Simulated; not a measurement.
input.yaml

```yaml
crystal:
  lattice:
    - [7.3919655967, 0.0, 0.0]
    - [0.0, 7.3919655967, 0.0]
    - [0.0, 0.0, 7.3919655967]
  atoms:
    - { symbol: Cs, position: [0.0060876907, 0.0, 0.0] }
    - { symbol: Rb, position: [0.0, 0.5, 0.5] }
    - { symbol: Rb, position: [0.5, 0.0, 0.5] }
    - { symbol: Rb, position: [0.5, 0.5, 0.0] }
basis:
  ecutwfc: 420
kpoints:
  mp_grid: { grid: [6, 6, 6] }
hamiltonian:
  xc: pbesol
scf:
  occupations: { method: gaussian, width: 0.1 }
output:
  forces: true
  stress: true
  eigenvalues: true
```

Command:
```bash
dft run input.yaml --threads 1 --pin off --max-ram 1331MiB --backend cpu --events-out ev --progress --plain --runs-dir out
```

Computed with DFT PBEsol, scalar-relativistic, plane waves, PAW.

Part of what the program printed, abridged (iterations and final results):

```
SCF iter   1: F=—  HF=-15236.759448 eV  |F-HF|=—  |Δ(HF+E_count)|=         —  Δρ=7.02e-4  dr2=3.84e-3  ethr=1.77e-3  ⟨swp⟩=7.3  Hψ=4307  notcnv=0
SCF iter   2: F=—  HF=-15236.758553 eV  |F-HF|=—  |Δ(HF+E_count)|=   8.95e-4  Δρ=3.41e-4  dr2=2.41e-3  ethr=1.07e-5  ⟨swp⟩=2.3  Hψ=1796  notcnv=0
SCF iter   3: F=—  HF=-15236.758231 eV  |F-HF|=—  |Δ(HF+E_count)|=   3.22e-4  Δρ=1.62e-4  dr2=6.37e-4  ethr=6.70e-6  ⟨swp⟩=1.9  Hψ=955  notcnv=0
SCF iter   4: F=—  HF=-15236.758038 eV  |F-HF|=—  |Δ(HF+E_count)|=   1.93e-4  Δρ=5.91e-5  dr2=4.06e-5  ethr=1.77e-6  ⟨swp⟩=2.0  Hψ=1004  notcnv=0
SCF iter   5: F=—  HF=-15236.757728 eV  |F-HF|=—  |Δ(HF+E_count)|=   3.10e-4  Δρ=1.71e-5  dr2=4.92e-6  ethr=1.13e-7  ⟨swp⟩=2.2  Hψ=1128  notcnv=0
SCF iter   6: F=—  HF=-15236.757728 eV  |F-HF|=—  |Δ(HF+E_count)|=   5.04e-7  Δρ=8.53e-6  dr2=7.92e-7  ethr=1.37e-8  ⟨swp⟩=2.5  Hψ=1259  notcnv=0
SCF iter   7: F=-15236.757728 eV  HF=-15236.757728 eV  |F-HF|=1.47e-8  |Δ(HF+E_count)|=   1.22e-7  Δρ=3.40e-6  dr2=7.69e-8  ethr=2.78e-10  ⟨swp⟩=6.8  Hψ=5167  notcnv=0
SCF 1 converged in 7 iterations: F = -15236.757728 eV  dr2 = 7.69e-8
SCF converged after 7 iterations
Free energy (F): -15236.757728 eV
Harris-Foulkes:  -15236.757728 eV  (|F-HF|=1.47e-8)
Internal energy: -15236.736824 eV  (E = F + TS)
E sigma→0 (E₀):  -15236.747276 eV
Entropy (-TS):   -0.020904 eV (-5.226 meV/atom)
Fermi energy:    1.759908 eV
--- Per-component energies (eV) ---
  E_band       = -456.417663
  E_kinetic    = 712.803049
  E_local      = -2565.497222  (includes V_loc(G=0)·N_el)
  E_nonlocal   = 556.560096
  E_hartree    = 751.163336
  E_xc         = -554.072345
  E_vxc        = -526.422293  (∫ρ·V_xc dr)
  E_paw        = -12691.363514  (= ΣΔE_a)
  E_vpaw       = -136.188926  (= ΣTr[D̂ρ^β])
  E_aug_tail   = -0.000005  (compensation charges beyond the density's cutoff)
  E_ewald      = -1446.845390
  E_core_change = 0.515172  (= ΣΔE_core)
  E_smearing   = -0.020904  (= −TS)
--- Forces (eV/Å), atoms counted from 1 ---
  atom   1  Cs    -0.01478065     0.00000000     0.00000000
  atom   2  Rb    -0.00070694     0.00000000     0.00000000
  atom   3  Rb     0.00774388     0.00000000     0.00000000
  atom   4  Rb     0.00774388     0.00000000     0.00000000
--- Stress (GPa, compression-positive) ---
       -0.211324       0.000000       0.000000
        0.000000      -0.211194       0.000000
        0.000000       0.000000      -0.211194
  P = ⅓ Tr σ = -0.2112 GPa (-2.112 kbar)
--- Band table (eV; the first three rows and the last of 40) ---
  k-point 0: bands = ["-27.1042", "-27.1020", "-27.1019", "-22.0209", "-11.2116", "-11.2116", "-11.2116", "-11.1881", "-11.1881", "-11.1881", "-11.1653", "-11.1653", "-11.1653", "-8.8013", "-8.8013", "-8.8013", "-0.0502", "2.2243", "2.2243", "2.5573", "3.1419", "3.1419"]
  k-point 1: bands = ["-27.1040", "-27.1021", "-27.1019", "-22.0209", "-11.2099", "-11.2099", "-11.2089", "-11.1886", "-11.1886", "-11.1882", "-11.1683", "-11.1665", "-11.1665", "-8.8023", "-8.8014", "-8.8014", "0.0479", "1.9481", "2.3086", "2.5520", "3.1162", "3.1163"]
  k-point 2: bands = ["-27.1037", "-27.1024", "-27.1019", "-22.0209", "-11.2057", "-11.2057", "-11.2017", "-11.1903", "-11.1903", "-11.1885", "-11.1759", "-11.1689", "-11.1689", "-8.8041", "-8.8016", "-8.8016", "0.3345", "1.3565", "2.5259", "2.8031", "3.0711", "3.0715"]
  k-point 39: bands = ["-27.1027", "-27.1027", "-27.1026", "-22.0209", "-11.2195", "-11.2117", "-11.2116", "-11.2116", "-11.1730", "-11.1729", "-11.1729", "-11.1632", "-11.1631", "-8.8030", "-8.8030", "-8.8030", "1.7971", "1.7971", "1.7971", "2.1245", "2.3887", "2.4792"]
```

The calculation finished and met its thresholds.

Run time: the PBEsol single point behind this (4 atoms in its input) needed 15 s (wall time) on one thread (processor not recorded). The program was a development build.
